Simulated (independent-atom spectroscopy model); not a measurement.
# X-ray reflectivity of ZrO₂ / Ti / SiC

Simulated: specular X-ray reflectivity by Parratt recursion with Névot-Croce roughness and Henke factors; no beam divergence or background; θ is the grazing angle of incidence, not 2θ. Photon energy 6930.3 eV; layers from the top.

| layer | density (g/cm³) | thickness (nm) | roughness of its top (nm) |
| --- | --- | --- | --- |
| ZrO₂ | 5.03 | 2.68 | 0.89 |
| Ti | 4.05 | 2.63 | 0.41 |
| SiC | 3.21 | substrate | 0.15 |

(θ (°), log₁₀ R): (0.100, -0.02), (0.150, -0.03), (0.200, -0.04), (0.250, -0.07), (0.300, -0.17), (0.350, -0.82), (0.400, -1.12), (0.450, -1.34), (0.500, -1.53), (0.550, -1.70), (0.600, -1.87), (0.650, -2.04), (0.700, -2.20), (0.750, -2.37), (0.800, -2.54), (0.850, -2.72), (0.900, -2.89), (0.950, -3.08), (1.000, -3.26), (1.050, -3.44), (1.100, -3.62), (1.150, -3.78), (1.200, -3.93), (1.250, -4.06), (1.300, -4.17), (1.350, -4.27), (1.400, -4.37), (1.450, -4.47), (1.500, -4.58), (1.550, -4.70), (1.600, -4.84), (1.650, -5.00), (1.700, -5.18), (1.750, -5.39), (1.800, -5.61), (1.850, -5.83), (1.900, -5.99), (1.950, -6.04), (2.000, -5.99), (2.050, -5.90), (2.100, -5.83), (2.150, -5.77), (2.200, -5.74), (2.250, -5.73), (2.300, -5.74), (2.350, -5.77), (2.400, -5.82), (2.450, -5.87), (2.500, -5.95), (2.550, -6.03), (2.600, -6.13), (2.650, -6.23), (2.700, -6.35), (2.750, -6.49), (2.800, -6.63), (2.850, -6.78), (2.900, -6.95), (2.950, -7.12), (3.000, -7.29), (3.050, -7.45)

The reflectivity stays below one half from 0.35° on. Away from its ends the grid shows 1 minimum deeper than 0.02 in log₁₀ R, and log₁₀ R is -7.4 at 3.05°.
